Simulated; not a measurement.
**CmCoSi in the BaPtSb-type structure**

The computed numbers are results of LDA, scalar-relativistic (collinear spin) in a plane-wave PAW code at 420 eV, Γ-centred 10×10×8 mesh, 0.05 eV Gaussian smearing. The datasets are the program's generated set soft_2.

```
Cm Co Si
1.0
     3.93325    0.00000    0.00000
    -1.96662    3.40629    0.00000
     0.00000    0.00000    3.76969
Cm Co Si
1 1 1
Direct
  0.00000 0.00000 0.00000
  0.66667 0.33333 0.50000
  0.33333 0.66667 0.50000
```

The structure was built from a prototype; whether the compound forms in it isn't claimed.

Magnetic state: ferromagnetic, site spin moments Cm 6.44; Co -0.08 μB.

**Question.** Which orbitals carry the states at the Fermi level, and how many states are there?

**Answer.** Within 0.1 eV of it: Co 3d 42 %, Si 3p 22 %, Cm 6d 18 % (shares among the projected shells). The density of states at the Fermi level is about 3.2 states/eV per cell, averaged over 0.3 eV.

Density of states (tetrahedra, averaged over 0.4 eV; states/eV per cell of 3 atoms; energy in eV from the Fermi level):

```csv
E (eV),DOS
-5.25,0.1
-4.85,0.7
-4.45,1.6
-4.05,1.8
-3.65,1.0
-3.25,2.7
-2.85,3.7
-2.45,8.7
-2.05,10.8
-1.65,6.7
-1.25,6.2
-0.85,3.6
-0.45,2.8
-0.05,3.3
0.35,3.5
0.75,3.0
1.15,6.1
1.55,9.7
1.95,2.3
2.35,0.9
2.75,0.8
3.15,0.7
3.55,0.8
3.95,1.3
4.35,1.7
4.75,2.0
5.15,2.4
```

Without a U the 5f levels of Cm lie too near the Fermi level, so their share of the states there, and what hangs on it, is overstated. No spin–orbit coupling, a notable omission for heavy elements. Site moments are of spin, integrated over atomic spheres.

Time and hardware: the run behind this (3 atoms in its input, 3 SCF iterations) took 53 s of wall time on 4 threads of Arm Neoverse N1, with a peak memory of 0.67 GiB. Launch command: `dft run input.yaml --threads 4 --pin off --max-ram 4096MiB --backend cpu --events-out ev --progress --plain --runs-dir out`. The host was shared, and the program was a development build.
